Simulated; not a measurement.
Total density of states per atom from plane-wave PAW PBEsol, in 0.25 eV bins, energy from the Fermi level:

```
E (eV) | states/eV/atom
    -3.30 |  0.00
    -3.05 |  0.02
    -2.80 |  0.05
    -2.55 |  0.08
    -2.30 |  0.11
    -2.05 | # 0.16
    -1.80 | ### 0.73
    -1.55 | ####### 1.60
    -1.30 | ######## 1.96
    -1.05 | ####### 1.68
    -0.80 | ##### 1.22
    -0.55 | #### 1.10
    -0.30 | ######### 2.13
    -0.05 | ####### 1.66
     0.20 | ######## 2.06
     0.45 | ### 0.85
     0.70 | ######## 2.03
     0.95 | ######### 2.12
     1.20 | ######### 2.31
     1.45 | ############ 2.87
     1.70 | ############################## 7.39
```

Problem. Which of these materials gives this?
(A) Cu, hcp (Mg type)
(B) Ti, hcp (Mg type)
(C) Au, hcp (Mg type)
(D) La, hcp (Mg type)

Solution. D, La, hcp (Mg type). Within 0.5 eV of the Fermi level: La 5d 77 %, La 4f 12 %, La 6s 6 %. Projections are on Löwdin-orthogonalised atomic valence shells; empty p or d shells of many metals are not among them.

Space group P6_3/mmc (hcp (Mg type)). The workflow started from an entry of the Crystallography Open Database (COD). Its sites differ from those of the usual phase in this space group: another stacking or structure type. Symmetry was held in the PBEsol relaxation; its stability against distortions is not shown here. Scalar-relativistic: spin–orbit coupling is off unless named, which matters more the heavier the elements.

Potentials: the earlier of the program's two PAW sets. The files were generated under PBE; for other functionals the program regenerates the frozen cores, and for LDA and PBEsol the local potential too.
